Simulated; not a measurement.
A starting guess for MoP:

```xyz
6
Lattice="5.5456 0.0000 0.0000 -2.7728 4.8026 0.0000 0.0000 0.0000 4.4748" Properties=species:S:1:pos:R:3 pbc="T T T"
Mo     2.7728     0.0000     0.0000
Mo     1.3864     2.4013     0.0000
Mo    -1.3864     2.4013     0.0000
P      0.0000     0.0000     0.0000
P      0.0000     3.2017     2.2374
P      2.7728     1.6009     2.2374
```

### Question
What pressure does the unnamed program at the PBE level (PAW) find here?

### Answer
-20.8 GPa.

### Question
Cell and atoms are relaxed under the start's symmetry. What changes?

### Answer
The volume shrinks by 16.9 % and the energy changes by -313 meV/atom; space group P6/mmm. Structure at the end of this first relaxation, on a coarse k-mesh:
```xyz
6
Lattice="5.3830 0.0000 0.0000 -2.6915 4.6618 0.0000 0.0000 0.0000 3.9483" Properties=species:S:1:pos:R:3 pbc="T T T"
Mo     2.6915     0.0000     0.0000
Mo     1.3458     2.3309     0.0000
Mo    -1.3458     2.3309     0.0000
P      0.0000     0.0000     0.0000
P      0.0000     3.1079     1.9741
P      2.6915     1.5539     1.9741
```

A made-up cell: these elements were put on the sites of a structure type; neither database checked (COD, Materials Project) lists it. COD files the formula under space group No. 187, so this cell is another polymorph or a model. Its standing as an ambient phase is unchecked. The cell was relaxed with PBE under the symmetry of its start; whether a distortion lowers the energy is not shown. The run is not spin-polarised.

Potentials: the later of the program's two PAW sets.
